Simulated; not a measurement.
This run works on a generated trial structure, not on a known crystal.

Input and command of a plane-wave DFT calculation:

```yaml
crystal:
  lattice:
    - [6.58551903, 0.0, 0.0]
    - [0.0, 6.58551903, 0.0]
    - [0.0, 0.0, 5.28927342]
  atoms:
    - { symbol: Tb, position: [0.35968272, 0.64031728, 0.0] }
    - { symbol: Tb, position: [0.64031728, 0.35968272, 0.0] }
    - { symbol: Tb, position: [0.85968272, 0.85968272, 0.5] }
    - { symbol: Tb, position: [0.14031728, 0.14031728, 0.5] }
    - { symbol: Sb, position: [0.0, 0.5, 0.0] }
    - { symbol: Sb, position: [0.0, 0.5, 0.5] }
    - { symbol: Sb, position: [0.5, 0.0, 0.5] }
    - { symbol: Sb, position: [0.5, 0.0, 0.0] }
basis:
  ecutwfc: 690
kpoints:
  mp_grid: { grid: [3, 3, 3] }
hamiltonian:
  xc: pbe
  pseudopotentials:
    kind: paw
    paw: { Tb: "pseudopotentials/pbe/nc/lanthanide_3plus/Tb.nc.paw" }
scf:
  occupations: { method: gaussian, width: 0.2 }
  lower_state_search: "off"
output:
  forces: true
  stress: true
  eigenvalues: true
relax:
  adjacent_minimum: "off"
  f_tol: 0.08
  max_steps: 16
  cell: { stress_tol: 0.8 }
```

```bash
dft run input.yaml --threads 1 --pin off --max-ram 2816MiB --backend cpu --events-out ev --progress --plain --runs-dir out
```

Processor: Arm Neoverse V2, 1 thread, on a host shared with other jobs.

**Question.** Estimate time, memory and problem size.

**Answer.** About 2.8 min, peak memory 0.81 GiB. It solves 63 bands at 6 k points (after reduction by symmetry) with about 14853 plane waves (on the last cell), in 72 SCF iterations over 10 ionic steps.

With its 4f electrons in the core of a norm-conserving potential, the lanthanide is trivalent by construction, without f bands, f moments or other valences.
